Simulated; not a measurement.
An input:

Input:
```yaml
crystal:
  lattice:
    - [2.9423147167, -5.4505078426, 0.0]
    - [2.9423147167, 5.4505078426, 0.0]
    - [0.0, 0.0, 5.5425192767]
  atoms:
    - { symbol: Cs, position: [0.7319557316, 0.2680442684, 0.75] }
    - { symbol: Cs, position: [0.2680442684, 0.7319557316, 0.25] }
    - { symbol: Na, position: [0.574192715, 0.425807285, 0.25] }
    - { symbol: Na, position: [0.425807285, 0.574192715, 0.75] }
    - { symbol: Ti, position: [0.9511240174, 0.0488759826, 0.25] }
    - { symbol: Ti, position: [0.0488759826, 0.9511240174, 0.75] }
    - { symbol: O, position: [0.7916867886, 0.2083132114, 0.25] }
    - { symbol: O, position: [0.2083132114, 0.7916867886, 0.75] }
    - { symbol: O, position: [0.2137751425, 0.2137751425, 0.0] }
    - { symbol: O, position: [0.7862248575, 0.7862248575, 0.0] }
    - { symbol: O, position: [0.7862248575, 0.7862248575, 0.5] }
    - { symbol: O, position: [0.2137751425, 0.2137751425, 0.5] }
kpoints:
  mp_grid: { grid: [6, 6, 5] }
  band_path:
    path:
      - [[0.0, 0.0, 0.0], [-0.5, 0.5, 0.0], [-0.3228524764, 0.6771475236, 0.0]]  # Γ-Y-C_0
      - [[0.3228524764, 0.3228524764, 0.0], [0.0, 0.0, 0.0], [0.0, 0.0, 0.5], [0.3228524764, 0.3228524764, 0.5]]  # Σ_0-Γ-Z-A_0
      - [[-0.3228524764, 0.6771475236, 0.5], [-0.5, 0.5, 0.5], [-0.5, 0.5, 0.0]]  # E_0-T-Y
      - [[0.0, 0.0, 0.0], [0.0, 0.5, 0.0], [0.0, 0.5, 0.5], [0.0, 0.0, 0.5], [-0.5, 0.5, 0.5]]  # Γ-S-R-Z-T
      - [VBM, CBM]
    npoints: 10
basis: { xc_grid: 2 }
hamiltonian:
  xc: lda
  pseudopotentials: { kind: paw }
scf:
  n_extra_bands: 24
  convergence: { dr2_threshold: 0.0000000001 }
  occupations: { method: fixed }
checkpoint: { write: static.run }
output:
  forces: true
  stress: true
  eigenvalues: true
  cutoff_correction: 700 eV
  dos:
    e_range: [-15.0, 12.0]
    de: 0.05
    nscf_kmesh: { grid: [8, 8, 8] }
    projected: { site_lists: { cell: [Cs, Na, O, Ti] } }
```

### Question
How many symmetry operations and irreducible k-points will the run report?

### Answer
8 operations, 39 of 180 k-points.

### Question
With a cutoff of 420 eV, how many plane waves at Γ?

### Answer
3485.

It took about 5 core-minutes (a rough figure) on shared server cores.

Space group Cmcm. The first step of the workflow began from a Materials Project structure, measured or hypothetical; the Crystallography Open Database copy checked does not list it. Its standing as an ambient phase is unchecked. The LDA relaxation kept the symmetry of its start; of distortions, only those at the zone centre were tested. The run is not spin-polarised. Spin–orbit coupling is left out wherever it is not named.

Potentials: the later of the program's two PAW sets.

The program is a plane-wave DFT code.
